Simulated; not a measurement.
EuZn:
```
CELL_PARAMETERS angstrom
      3.72406     0.00000     0.00000
      0.00000     3.72406     0.00000
      0.00000     0.00000     7.45180
ATOMIC_POSITIONS crystal
  Eu 0.00000 0.00000 0.00000
  Zn 0.50000 0.50000 0.25000
  Eu 0.00000 0.00000 0.50000
  Zn 0.50000 0.50000 0.75000
```
Starting moments (μB, in the order of the atoms Eu Zn Eu Zn): 7.1 0.0 -7.1 0.0.

Relaxed with r²SCAN.

Q: Map the valence electron density (e/Å³), cut off at 3 on the plane through (0.000, 0.000, 0.000) spanned by u = [0, 0, 1] and v = [1, 1, 0] in lattice vectors, from DFT-r²SCAN with PAW potentials.

A: x is the fraction of u, y of v (the angle between them is 90°; rows are the nearest grid lines); atoms in the plane: Eu at (0.00, 0.00), Zn at (0.25, 0.50), Eu at (0.50, 0.00), Zn at (0.75, 0.50).
```
y \ x   0.000  0.0811  0.189  0.270  0.351  0.459  0.541  0.649  0.730  0.811  0.919   1.00
------  -----  ------  -----  -----  -----  -----  -----  -----  -----  -----  -----  -----
1.00     3.00    3.00  0.113  0.060  0.434   3.00   3.00  0.434  0.060  0.113   3.00   3.00
0.923    3.00    2.60  0.101  0.064  0.312   3.00   3.00  0.312  0.064  0.101   2.60   3.00
0.846    1.83   0.729  0.093  0.081  0.155   1.44   1.44  0.155  0.081  0.093  0.729   1.83
0.769   0.274   0.169  0.122  0.129  0.118  0.237  0.237  0.118  0.129  0.122  0.169  0.274
0.692   0.094   0.110  0.238  0.302  0.173  0.097  0.097  0.173  0.302  0.238  0.110  0.094
0.615   0.091   0.135  0.854   1.71  0.363  0.101  0.101  0.363   1.71  0.854  0.135  0.091
0.538   0.099   0.166   3.00   3.00  0.766  0.113  0.113  0.766   3.00   3.00  0.166  0.099
0.462   0.099   0.166   3.00   3.00  0.766  0.113  0.113  0.766   3.00   3.00  0.166  0.099
0.385   0.091   0.135  0.854   1.71  0.363  0.101  0.101  0.363   1.71  0.854  0.135  0.091
0.308   0.094   0.110  0.238  0.302  0.173  0.097  0.097  0.173  0.302  0.238  0.110  0.094
0.231   0.274   0.169  0.122  0.129  0.118  0.237  0.237  0.118  0.129  0.122  0.169  0.274
0.154    1.83   0.729  0.093  0.081  0.155   1.44   1.44  0.155  0.081  0.093  0.729   1.83
0.0769   3.00    2.60  0.101  0.064  0.312   3.00   3.00  0.312  0.064  0.101   2.60   3.00
0.000    3.00    3.00  0.113  0.060  0.434   3.00   3.00  0.434  0.060  0.113   3.00   3.00
```

The density is the valence pseudo-density with augmentation charge, so density and ELF within about 1 Å of a nucleus are not all-electron values.

Space group Pm-3m (CsCl type). The workflow started from an entry of the Crystallography Open Database (COD). Its standing as an ambient phase is unchecked. The r²SCAN relaxation kept the symmetry of its start, as lowered by the spin order; whether a distortion lowers the energy is not shown. Spin order of the final state: antiferromagnetic, chosen from 3 collinear starts compared on coarse meshes (ties went to the first, and starts can fall back to one state), not a proven ground state. Caveat: open 4f shells can settle in a state that is not the lowest. Other orbital occupations within this spin state were not tried. No Hubbard U is applied. Scalar-relativistic: spin–orbit coupling is off unless named, which matters more the heavier the elements.

Potentials: the later of the program's two PAW sets.
